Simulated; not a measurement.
Question: Te2Au in space group C2/m (No. 12; Au on 2a, Te on 4i) is relaxed with the unnamed program at the r²SCAN level (PAW). What lattice parameters of the conventional cell result?

Answer: a = 7.250 Å, b = 4.207 Å, c = 5.179 Å, β = 90.1°.

Question: Give the free coordinates with the occupied sites.

Answer: In one choice of origin and axes:

| atom | site | symmetry | x | y | z |
|---|---|---|---|---|---|
| Au | 2a | 2/m | 0.0000 | 0.0000 | 0.0000 |
| Te | 4i | m | 0.1773 | 0.5000 | 0.2884 |

Question: Is it a metal or does it have a gap at this level?

Answer: No gap at this level.

The workflow started from an entry of the Crystallography Open Database (COD), which files this formula under 3 space groups. Its standing as an ambient phase is unchecked. The r²SCAN relaxation kept the symmetry of its start; its stability against distortions is not shown here. With an odd number of electrons in the cell and no spin polarisation, the count alone makes it a metal. Scalar-relativistic: spin–orbit coupling is off unless named, which matters more the heavier the elements.

Potentials: the later of the program's two PAW sets.
